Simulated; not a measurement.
Ge3N4 in space group P6_3/m (No. 176; Ge on 6h, N on 2c, N on 6h) at seven volumes, plane-wave PAW PBEsol, shape and atoms relaxed at each. One row is withheld.

```csv
V (Å³/atom),P (GPa),gap on the k-mesh (eV)
11.273,21.12,3.04
11.644,13.04,2.73
12.016,?,?
12.388,0.00,2.08
12.759,-5.20,1.76
13.131,-9.65,1.44
13.503,-13.45,1.14
```

### Question
Fit the shown pressures and predict the withheld one.

### Answer
Third-order Birch–Murnaghan: P = (3/2)B₀(x^(7/2) − x^(5/2))[1 + (3/4)(B′ − 4)(x − 1)] with x = (V₀/V)^(2/3). Least squares on the six rows gives V₀ = 12.387 Å³/atom, B₀ = 185.7 GPa, B′ = 4.00. At V = 12.016, x = 1.0205 and P = 6.00 GPa. The run itself gave 6.05 GPa.

### Question
Do the same for the gap.

### Answer
A parabola in y = ln(V/V₀) gives E_g = 2.08 + (-10.6)y + (-4)y² eV; at y = -0.0304 that is 2.40 eV. The run gave 2.41 eV.

The cell was relaxed with PBEsol under the symmetry of its start. Scalar-relativistic: spin–orbit coupling is off unless named, which matters more the heavier the elements.

Potentials: the earlier of the program's two PAW sets. The files were generated under PBE; for other functionals the program regenerates the frozen cores, and for LDA and PBEsol the local potential too.
